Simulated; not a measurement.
Question: Sm (9R (Sm type), R-3m) is relaxed with the unnamed program at the LDA level (PAW). What lattice parameters of the conventional cell result?

Answer: a = 3.559 Å, c = 25.725 Å.

Question: Give the free coordinates with the occupied sites.

Answer: In one choice of origin and axes:

```csv
atom,site,symmetry,x,y,z
Sm,3a,-3m,0.0000,0.0000,0.0000
Sm,6c,3m,0.0000,0.0000,0.2220
```

Symmetry was held in the LDA relaxation. The final state is ferromagnetic, the only order run, not a proven ground state. The 4f shell is in the valence, and the state reached may lie above the lowest one. No Hubbard U is applied. Axis ratios of metals converge slowly with the k-mesh, so a and c are less sure than the volume. Spin–orbit coupling is left out wherever it is not named.

Potentials: the later of the program's two PAW sets.
